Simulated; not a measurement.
**CaMg (R-3m), elastic constants by finite strains: input and output**

Computed with r²SCAN, PAW on the program's default frozen-core files (fitted under PBE), scalar-relativistic; not a measurement.

The cell comes from a PAW relaxation under the same functional.

The structure is one entry of a database and needn't be the stable phase.

Launched as:

```sh
dft run input.yaml --threads 2 --pin off --max-ram 6144MiB --backend cpu --events-out ev --progress --plain --runs-dir out
```

input.yaml:

```yaml
crystal:
  lattice:
    - [1.85057955019, 1.06843260146, 5.55938928736]
    - [-1.85057955019, 1.06843260146, 5.55938928736]
    - [0.0, -2.13686520292, 5.55938928736]
  atoms:
    - { symbol: Ca, position: [0.0, 0.0, 0.0] }
    - { symbol: Mg, position: [0.5, 0.5, 0.5] }
kpoints:
  mp_grid: { grid: [12, 12, 12] }
scf:
  occupations: { method: fermi_dirac, width: 0.1 }
hamiltonian:
  xc: r2scan
  pseudopotentials: { kind: paw }
elastic:
  mode: relaxed_ion
  stencil: two_point
  amplitude: 0.008
```

Output:

```
Warning: RAYON_NUM_THREADS=2 ignored (pool sized by the plan → 2); use --threads N
Engine: dft, x86_64-unknown-linux-gnu
Pseudopotentials: kind: paw
Pseudopotential: Ca, paw, valence charge 10, recommended cutoff 500 eV (meta_gga), Ca.paw
Pseudopotential: Mg, paw, valence charge 10, recommended cutoff 500 eV (meta_gga), Mg.paw
Functional definition: r2SCAN
  parameter k0 = 0.174
  parameter k1 = 0.065
  parameter a1 = 4.9479
  exchange = r2scan_x(k0 = k0, k1 = k1, a1 = a1)
  correlation = r2scan_c
Crystal: 2 atoms, lattice volume = 65.953 Å³
Basis set: ecut = 500 eV, 1677 PW (Γ), exchange–correlation on 180×180×180 points (64 copies of the dense FFT grid, shifted against one another)
Bands: 14, of which v1, the nominal top of the filled ones, is band 10 counted from 1 (9 counted from 0)
Symmetry: 12 space group operations
Space group: R-3m (ITA 166), of the structure as read, at distance tolerance 4.0e-5 Å
k-points: 189 of 1728
Non-local potential: Ca, projectors of the file, l = 0: 3, l = 1: 2, l = 2: 2
Non-local potential: Mg, projectors of the file, l = 0: 3, l = 1: 2, l = 2: 1
PAW form: soft (Blöchl's): semilocal exchange-correlation on the pseudo side does not see the compensation charge
PAW frozen core: Ca, regenerated for the run's functional (the file was generated under x = pbe(κ = 0.804, μ = 0.2195149727645171), c = pbe(β = 0.06672455060314922))
PAW frozen core: Mg, regenerated for the run's functional (the file was generated under x = pbe(κ = 0.804, μ = 0.2195149727645171), c = pbe(β = 0.06672455060314922))
PAW one-centre angular grid: Ca, 302 points (default); XC on 160 Gauss nodes
PAW one-centre angular grid: Mg, 302 points (default); XC on 224 Gauss nodes
Initial density: superposition of atomic densities (neutral atoms: chi_scale 0, normalization atom), corrected by the library's trained network
Initial wavefunctions: pseudopotential atomic-orbital guess
Functional: x = r2scan, c = r2scan; τ floored in thin density (d = 2e-4 eV/Å³)
[... 135 lines left out ...]
  max |Σ_I F_I| component: 8.41e-30 eV/Å
--- Stress (GPa, compression-positive) ---
        0.015440       0.000000       0.000000
        0.000000       0.015440       0.000000
        0.000000       0.000000      -0.014659
  P = ⅓ Tr σ = 0.0054 GPa (0.054 kbar)
--- Elastic constants: 3 strain directions × 2 members + reference (group order 12) ---
  dense FFT box of the reference and of every strained cell: 45×45×45
  strains applied: 11, 33, 23; error gains: componentwise 1.00 (the most a stress slope's error grows in a printed constant), spectral 1.41 (1 for all six strains in a standard setting)
  C = ∂σ_k/∂η_j (tension-positive GPa; Voigt order 11 22 33 23 13 12):
        36.182     13.226     13.675    -10.587      0.000      0.000
        13.226     36.182     13.675     10.587      0.000      0.000
        13.641     13.641     53.640      0.000      0.000      0.000
       -10.590     10.590     -0.000     15.146      0.000      0.000
        -0.000      0.000      0.000     -0.000     15.146    -10.590
         0.000     -0.000     -0.000     -0.000    -10.587     11.478
  reference stress σ⁰ (GPa):     -0.015     -0.015      0.015     -0.000     -0.000     -0.000
  C* (energy form; C + prestress term) asymmetry max|C*_kj − C*_jk| = 3.573e-3 GPa — a small one proves nothing (zero by symmetry where the batch's group is 432, −43m or m−3m); a large one is finite-difference/SCF noise where ...
  moduli (Voigt/Reuss/Hill, GPa): K = 23.01/22.31/22.66   G = 14.05/5.42/9.73   E = 25.54   ν = 0.312
  mechanically stable: yes (min eigenvalue of sym C = 2.57 GPa)
  strain η (Voigt 11):  stress-route row diagonal C_11 = 36.18 GPa, energy-path curvature d²(F+E_count+ΔE)/dδ²/Ω₀ = 36.20 GPa
         δ    σ_11 (GPa)             F (eV)   n_scf  n_hpsi   n_pw
    -8.000e-3      -0.3094       -3747.9395428      11  168514   1677   relax 0 steps, max|allowed force component| 4.93e-32 eV/Å
     8.000e-3       0.2695       -3747.9396543      10  147551   1700   relax 0 steps, max|allowed force component| 0.00e0 eV/Å
  strain η (Voigt 33):  stress-route row diagonal C_33 = 53.64 GPa, energy-path curvature d²(F+E_count+ΔE)/dδ²/Ω₀ = 53.66 GPa
         δ    σ_33 (GPa)             F (eV)   n_scf  n_hpsi   n_pw
    -8.000e-3      -0.4188       -3747.9394111      11   65586   1682   relax 0 steps, max|allowed force component| 1.53e-28 eV/Å
     8.000e-3       0.4394       -3747.9393244      10   55430   1718   relax 0 steps, max|allowed force component| 1.28e-28 eV/Å
  strain η (Voigt 23):  stress-route row diagonal C_44 = 15.15 GPa, energy-path curvature d²(F+E_count+ΔE)/dδ²/Ω₀ = 15.15 GPa
         δ    σ_23 (GPa)             F (eV)   n_scf  n_hpsi   n_pw
    -8.000e-3      -0.1231       -3747.9398727      10  159772   1689   relax 0 steps, max|allowed force component| 9.86e-32 eV/Å
     8.000e-3       0.1192       -3747.9398772       8  138135   1687   relax 0 steps, max|allowed force component| 6.36e-28 eV/Å
```

The run converged.

Elastic constants:

Elastic constants of a crystal by Kohn-Sham DFT: slopes of the stress over finite engineering strains of the given cell, Voigt indices, Cartesian axes as in the input.

| Item | Value |
| --- | --- |
| Pressure at rest | 0.005 GPa |
| Least elastic eigenvalue | 2.57 GPa |
| Elastically stable | yes |

```csv
index,elastic (GPa)
11,36.18
12,13.23
13,13.66
14,-10.59
33,53.64
44,15.15
```

**Strained cells**

Stress of each strained cell less that at rest, tension positive.

```
strain component  strain  stress xx (GPa)  stress yy (GPa)  stress zz (GPa)  stress yz (GPa)  stress xz (GPa)  stress xy (GPa)  relaxation steps
              xx  -0.008           -0.294          -0.1077          -0.1114           0.0861                0                0                 0
              xx   0.008           0.2849            0.104           0.1068          -0.0834                0                0                 0
              zz  -0.008          -0.1143          -0.1143          -0.4335                0                0                0                 0
              zz   0.008           0.1045           0.1045           0.4247                0                0                0                 0
              yz  -0.008            0.084          -0.0847          -0.0027          -0.1231                0                0                 0
              yz   0.008          -0.0854           0.0847          -0.0027           0.1192                0                0                 0
```

### Elastic moduli

Hill averages of a grain aggregate, Debye temperature from the mean sound speed over directions.

| Property | Result |
| --- | --- |
| Bulk modulus | 22.66 GPa |
| Shear modulus | 9.734 GPa |
| Young modulus | 25.54 GPa |
| Poisson ratio | 0.3121 |
| Bulk over shear modulus | 2.328 |
| Elastic anisotropy index | 8.003 |
| Least young modulus | 7.641 GPa |
| Largest young modulus | 51.96 GPa |
| Longitudinal sound speed | 4689 m/s |
| Transverse sound speed | 2450 m/s |
| Elastic debye temperature | 230.8 K |
| Linear compressibility (x, y, z) | 17.56, 17.56, 9.701 1/TPa |

Keep in mind: frozen-core PAW files fitted under PBE, their cores solved anew for the functional of the run; responses of metals move with mesh and smearing; the softest shear constant rests on one k mesh, and a soft shear can herald a distortion on cooling; elastic stability says nothing of phonons or of other phases.

Time and hardware: 2.1 min on 2 threads of AMD EPYC 7R43 64-Core Processor (Zen 3), with other jobs on the host, peak memory 1.3 GiB.
